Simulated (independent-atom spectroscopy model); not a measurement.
# X-ray reflectivity of Sn / Si / In / Rh / SrTiO₃

Calculated: specular X-ray reflectivity by Parratt recursion with Névot-Croce roughness and Henke factors; no beam divergence or background; θ is the grazing angle of incidence, not 2θ. Photon energy 6930.3 eV; layers from the top.

```
 layer  density (g/cm³)  thickness (nm)  roughness of its top (nm)
    Sn             6.69            29.8                       0.25
    Si             2.26            13.3                       0.21
    In             6.24            2.82                       0.54
    Rh            12.37            6.16                       0.31
SrTiO₃             5.12       substrate                       0.98
```

(θ (°), log₁₀ R): (0.070, -0.02), (0.090, -0.03), (0.110, -0.04), (0.130, -0.04), (0.150, -0.05), (0.170, -0.06), (0.190, -0.07), (0.210, -0.08), (0.230, -0.09), (0.250, -0.10), (0.270, -0.11), (0.290, -0.13), (0.310, -0.15), (0.330, -0.18), (0.350, -0.21), (0.370, -0.27), (0.390, -0.37), (0.410, -0.57), (0.430, -0.74), (0.450, -0.75), (0.470, -1.26), (0.490, -1.06), (0.510, -0.86), (0.530, -1.36), (0.550, -2.14), (0.570, -1.04), (0.590, -0.95), (0.610, -1.29), (0.630, -2.76), (0.650, -1.65), (0.670, -1.37), (0.690, -1.64), (0.710, -2.91), (0.730, -2.02), (0.750, -1.64), (0.770, -1.77), (0.790, -2.49), (0.810, -3.06), (0.830, -2.09), (0.850, -1.95), (0.870, -2.13), (0.890, -2.52), (0.910, -2.70), (0.930, -2.68), (0.950, -2.87), (0.970, -3.02), (0.990, -2.73), (1.010, -2.54), (1.030, -2.53), (1.050, -2.64)

The reflectivity stays below one half from 0.39° on. Away from its ends the grid shows 7 minima deeper than 0.02 in log₁₀ R, and log₁₀ R is -2.6 at 1.05°.
